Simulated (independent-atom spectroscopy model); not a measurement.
Calculated for a thin film: kinematic factor at the mean atomic weight, Rutherford cross section in the laboratory frame with L'Ecuyer screening, area = atoms × cross section. Energy loss, isotope splitting and nuclear resonances are left out, resolution is ideal, and atoms about as light as the ion give no peak. Conditions: 2 MeV ⁴He ions, scattering angle 120°.

**Question.** Which composition gives this spectrum?

| energy (keV) | relative intensity |
| --- | --- |
| 619 | 1.0 |
| 704 | 1.6 |
| 1853 | 100.0 |

In this model the signal per atom, relative to the largest, is 0.00522 for the peak at 619, 0.00778 for the peak at 704, 1.00 for the peak at 1853.

A. Gd₂B₃C₃
B. Gd₄B₃C₄
C. Gd₂B₃C₂
D. GdB₂C₂

**Answer.** D. Assignments: 619 B, 704 C, 1853 Gd. Intensity over signal per atom gives B 1.0/0.00522 ≈ 200, C 1.6/0.00778 ≈ 200, Gd 100.0/1.00 ≈ 100, in the ratio 2 : 2 : 1.
